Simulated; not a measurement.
MoSi2-type PaCu2

Method: PBE+U (U_eff = 3 eV on Pa 5f), scalar-relativistic; collinear spin; PAW, 420 eV, Γ-centred 12×12×12 mesh, 0.05 eV Gaussian smearing. The datasets are the program's generated set soft_2.

```cif
data_structure
_symmetry_space_group_name_H-M 'P 1'
_symmetry_Int_Tables_number 1
_cell_length_a 5.4550
_cell_length_b 5.4550
_cell_length_c 5.4550
_cell_angle_alpha 143.893
_cell_angle_beta 143.893
_cell_angle_gamma 51.987
_cell_volume 56.05
loop_
_atom_site_label
_atom_site_type_symbol
_atom_site_fract_x
_atom_site_fract_y
_atom_site_fract_z
_atom_site_occupancy
Pa1 Pa 0.00000 0.00000 0.00000 1
Cu1 Cu 0.30372 0.30372 0.00000 1
Cu2 Cu 0.69628 0.69628 0.00000 1
```

The structure was built from a prototype; whether the compound forms in it isn't claimed.

Magnetic state: ferromagnetic, site spin moments Pa 0.92 μB.

Which orbitals carry the states at the Fermi level, and how many states are there?

Within 0.1 eV of it: Pa 6d 61 %, Pa 5f 18 %, Cu 3d 9 % (shares among the projected shells; no valence p shell of Pa is among them; no valence p shell of Cu is among them). The density of states at the Fermi level is about 1.6 states/eV per cell, averaged over 0.3 eV.

Density of states (tetrahedra, averaged over 0.4 eV; states/eV per cell of 3 atoms; energy in eV from the Fermi level; projections on Löwdin-orthogonalised atomic orbitals, summed over sites):

```
    E  total  Cu 3d up  Cu 3d down  Pa 5f up  Pa 5f down  Pa 6d up
-7.65    0.0       0.0         0.0       0.0         0.0       0.0
-7.25    0.1       0.0         0.0       0.0         0.0       0.0
-6.85    0.2       0.0         0.0       0.0         0.0       0.0
-6.45    0.3       0.0         0.0       0.0         0.0       0.0
-6.05    0.4       0.0         0.0       0.0         0.0       0.0
-5.65    0.7       0.0         0.0       0.0         0.0       0.1
-5.25    1.1       0.1         0.1       0.0         0.0       0.2
-4.85    1.3       0.2         0.2       0.0         0.0       0.2
-4.45    1.5       0.3         0.4       0.0         0.0       0.2
-4.05    6.1       2.4         2.3       0.0         0.0       0.4
-3.65   12.5       5.6         5.6       0.1         0.0       0.4
-3.25    9.1       4.1         4.2       0.1         0.0       0.2
-2.85   12.4       5.7         5.7       0.2         0.0       0.2
-2.45    9.0       4.0         4.1       0.2         0.0       0.2
-2.05    2.6       0.7         0.6       0.4         0.0       0.3
-1.65    2.7       0.4         0.4       0.5         0.0       0.4
-1.25    2.8       0.3         0.2       1.1         0.0       0.4
-0.85    2.0       0.2         0.1       0.2         0.1       0.6
-0.45    2.0       0.1         0.1       0.1         0.1       0.5
-0.05    1.5       0.1         0.1       0.2         0.1       0.4
 0.35    2.4       0.1         0.1       0.4         0.2       0.7
 0.75    3.6       0.1         0.1       0.8         0.5       0.7
 1.15    4.9       0.1         0.1       2.7         0.6       0.5
 1.55    5.9       0.1         0.1       2.2         2.4       0.3
 1.95    9.5       0.1         0.1       4.8         3.3       0.4
 2.35    7.8       0.0         0.1       1.9         4.7       0.3
```

Open d and f shells can converge to several self-consistent states; this is the one that the run reached. For elements this heavy, spin–orbit coupling would shift levels and gaps; it isn't included here. Site moments are of spin, integrated over atomic spheres. A U this large suits insulating oxides and halides; in metallic or weakly ionic compounds it tends to overlocalise the f shell and to swell the cell, often by several per cent. Moments, order and f weight that it makes in a metal aren't predictions. No antiparallel order was tried.

Time and hardware: the run behind this (3 atoms in its input, 2 SCF iterations) took 46 s on 2 threads (processor not recorded). The program was a development build.
